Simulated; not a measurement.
AlN (rock salt, Fm-3m), PBE in a plane-wave PAW code: ε∞ = 5.19, cell volume 16.86 Å³. Infrared-active transverse modes:

```
ω_TO (cm⁻¹)  oscillator strength S_xx (e²/amu)
-----------  ---------------------------------
439.8                                   0.9710
```

**Question.** Compute the static dielectric constant.

**Answer.** Each mode adds (4.921e7/V) S/ω²: 14.65. So ε0 = 19.8.

**Question.** What LO frequency does the Lyddane–Sachs–Teller relation give?

**Answer.** ω_LO = ω_TO √(ε0/ε∞) = 860 cm⁻¹.

This is a known high-pressure phase of the composition, computed here at zero pressure and temperature. Symmetry was held in the PBE relaxation; phonons on a q-mesh show no instability.

Potentials: the later of the program's two PAW sets.
